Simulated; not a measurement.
Screening note. An acoustic mirror alternates quarter-wave layers of high and low impedance; the larger the ratio, the fewer layers.

The yardstick is bcc W. Each row is paired with the reference. Frequency 2 GHz, 2 pairs, polycrystalline averages.

Levels of theory: density: PBEsol, relaxed cell; longitudinal speed: PBEsol, elastic tensor, Hill average.

Runs started from generated or typed cells of the structure named: bcc W. Whether these are the forms stable at ambient conditions was not checked: ScIr2 (Fd-3m, cF24); ZrW2 (Fd-3m, cF24); NaAu2 (Fd-3m, cF24). Spin–orbit coupling is left out unless named.

| crystal | density (g/cm³) | v_l (km/s) |
|---|---|---|
| ScIr2 (Fd-3m, cF24) | 14.52 | 5.15 |
| bcc W, reference | 19.45 | 5.23 |
| ZrW2 (Fd-3m, cF24) | 14.00 | 4.97 |
| NaAu2 (Fd-3m, cF24) | 11.66 | 3.38 |

The figures follow from the printed values by these rules: Z = ρ v_l; layer = v_l/4f; ratio = larger Z over smaller Z; isolation ≈ 20 × 2 × log₁₀(ratio), up to a constant set by the substrate.

From the table, find impedance, quarter wave, impedance ratio and isolation for ZrW2 (Fd-3m, cF24).


- Z = 14.00 × 4.97 = 69.58 MRayl
- quarter wave: 4.97 km/s/(4 × 2 GHz) = 621 nm
- impedance ratio: larger of 69.58/101.72 and its inverse = 1.462
- isolation: 20 × 2 × log₁₀(1.462) = 7 dB

Put the candidates in order of impedance ratio, highest first.

The same steps for every row:

| crystal | impedance (MRayl) | quarter wave (nm) | impedance ratio | isolation (dB) |
|---|---|---|---|---|
| ScIr2 (Fd-3m, cF24) | 74.78 | 644 | 1.360 | 5 |
| bcc W, reference | 101.72 | 654 | 1.000 | 0 |
| ZrW2 (Fd-3m, cF24) | 69.58 | 621 | 1.462 | 7 |
| NaAu2 (Fd-3m, cF24) | 39.41 | 423 | 2.581 | 16 |

Ranking by impedance ratio, highest first: NaAu2 (Fd-3m, cF24) (2.581 ± 0.082), ZrW2 (Fd-3m, cF24) (1.462 ± 0.046), ScIr2 (Fd-3m, cF24) (1.360 ± 0.043). The ± follows from allowances picked for this note (density 1 %, longitudinal speed 3 %), carried to first order and added in quadrature, each row's own inputs moving alone; ≈ joins neighbours closer than their two ± added in quadrature.

Sputtered films are textured or amorphous and softer than these crystals; shear waves need a mirror of their own. Where several phases of a formula are at hand, those over 0.1 eV/atom above the lowest were not drawn (by r²SCAN where it compared them, else by the largest value; a layered or molecular lowest phase counts only with a dispersion term); other phases could lie lower still. Rows are a sample by related chemistry or structure, familiar materials first, kept where one row at least reaches a ratio of 2.5. Limits of the draw: impedance over 8 MRayl; for moduli and speeds, an anisotropy index under 2.5, no layered crystals; no unfamiliar magnets, and cubic perovskites only if shown or known to be stable. As a rule kept out of such tables: 4f compounds, open-shell compounds run without a Hubbard term, cells found unstable in the tests at hand, cells close to a higher symmetry, and runs set to a pressure or over 12 % in volume from the crystal's fullest run.
